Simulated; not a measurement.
## Ti₃Ag as a strained film

The calculation used DFT r2SCAN, scalar-relativistic, plane waves, PAW. Settings: 500 eV cutoff, 14×14×14 k-mesh, Gaussian smearing of 0.10 eV, no spin polarisation.

The relaxed crystal:

```xyz
4
Lattice="4.0801 0.0000 0.0000 0.0000 4.0801 0.0000 0.0000 0.0000 4.0771" Properties=species:S:1:pos:R:3 pbc="T T T"
Ti    0.0000    2.0401    2.0385
Ti    2.0401    0.0000    2.0385
Ti    2.0401    2.0401    0.0000
Ag    0.0000    0.0000    0.0000
```

The a-b plane is strained alike in both directions, as on a substrate, while c and the atoms relax within the symmetry that the strain leaves. Stress is positive in compression; energies are free energies at the smearing used, per atom. In a metal the modulus and the response of c depend on the k mesh and the smearing, and in simple metals such as Al they can be off by tens of per cent.

```
strain (%) c (Å)  σ in plane (GPa)  ΔE (meV/atom)
      -2.0  4.1841              2.63           5.25
      +0.0  4.0771             -0.03           0.00
      +2.0  3.9684             -2.31           4.98
```

Problem. Get the biaxial modulus twice, from the stresses and from the energies of the innermost pair.

Solution. From stress: M = −Δσ/Δε = (2.63 − (-2.31)) / 0.040 = 123 GPa. Two in-plane directions each store σε/2, so the energy density is Mε²: M = (mean ΔE)/(V ε²) = 5.12 meV / (16.968 Å³ × 0.020²) × 0.16022 GPa Å³/meV = 121 GPa. The two differ by 2 %: energies of a few meV carry noise.

Problem. How does c respond, and up to what thickness can a film with 1 % or 2 % misfit stay coherent on a thick substrate?

Solution. c answers with ε_c = −1.32 ε. In an isotropic solid that ratio is 2ν/(1 − ν), so ν = r/(2 + r) = 0.40. A film of thickness h stores Mε²h per area, 12.3 mJ/m² per nm at 1 %. The Matthews–Blakeslee balance for pure edge misfit dislocations, h = b/(8πf(1 + ν)) × (ln(h/b) + 1), with b taken as the in-plane vector a = 4.08 Å, solved by iteration, gives 3.7 nm at f = 1 % and 1.2 nm at 2 %. This is an isotropic estimate in which the moduli cancel; the real Burgers vector, glide system, anisotropy and slow kinetics can shift it by a factor of a few, mostly upward.

Cost: 3 runs of about 12 core-minutes in all, on Arm Neoverse V2 (shared hosts).